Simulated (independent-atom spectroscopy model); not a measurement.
# Ce₂In: electron backscattering and penetration

Material: Ce₂In, density 7.278 g/cm³ (from a DFT-relaxed cell). Monte Carlo simulation with 6000 electron tracks, free-atom Dirac elastic cross sections and the Joy-Luo stopping power; no straggling, secondaries or channelling.

Beam tilt 60° from the normal.

| beam (keV) | backscatter coefficient | mean exit energy / beam energy | depth holding 99 % of tracks (nm) | median deposition depth (nm) | radius holding 90 % of exits (nm) |
| --- | --- | --- | --- | --- | --- |
| 2 | 0.55 | 0.75 | 41 | 8.8 | 22 |
| 15 | 0.60 | 0.81 | 760 | 200 | 430 |
| 25 | 0.60 | 0.82 | 1700 | 450 | 960 |

Run: 1.3 s of CPU time on 1 thread of Intel(R) Xeon(R) Processor @ 2.60GHz (shared host), peak memory 0.87 GiB.
